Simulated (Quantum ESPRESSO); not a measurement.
Electric field gradients in LaOF (changed cell)

```
CELL_PARAMETERS angstrom
      2.02113     1.16690     6.72590
     -2.02113     1.16690     6.72590
      0.00000    -2.33380     6.72590
ATOMIC_POSITIONS crystal
  La 0.74190 0.74190 0.74190
  La 0.25810 0.25810 0.25810
  O  0.62271 0.62271 0.62271
  O  0.37729 0.37729 0.37729
  F  0.87264 0.87264 0.87264
  F  0.12736 0.12736 0.12736
```
The cell was made here from a computed Materials Project entry: F5 and its equivalents moved by 0.04 Å along (0.00, 0.00, 1.00), space group kept. The parent is LaOF in R-3m; whether this form has been observed was not checked. Stability against distortions was not tested. The run has no spin polarisation.

Convention: |Vzz| is the largest principal value, η_Q = (Vxx − Vyy)/Vzz, |C_Q| = |eQVzz/h|. Cores are frozen. Against all-electron runs on small test molecules, this scheme's |Vzz| missed by −2 to +6 % on O, −6 to +4 % (−29 % in KF) on F. La had no test against all-electron runs. Spin–orbit coupling is left out, a limit on La.

Quadrupole moments taken as inputs (sizes, barn, from the tables of PySCF and pymatgen): ¹³⁹La 0.2, ¹⁷O 0.0256.

**Question.** What do the calculations give at each independent site (field gradients by the PAW reconstruction of the field gradient on a scalar-relativistic PBE ground state (a modified build of Quantum ESPRESSO, JTH datasets), 30 Ha, k-mesh 7×7×7 through Γ)?

**Answer.** 
```tsv
site	site symmetry	Vzz (10²¹ V/m²)	η_Q	∣C_Q∣ (MHz)
La (atoms 1, 2)	3m	3.73	0.00	18.0 (¹³⁹La)
O (atoms 3, 4)	3m	-0.23	0.00	0.15 (¹⁷O)
F (atoms 5, 6)	3m	0.66	0.00	–
```
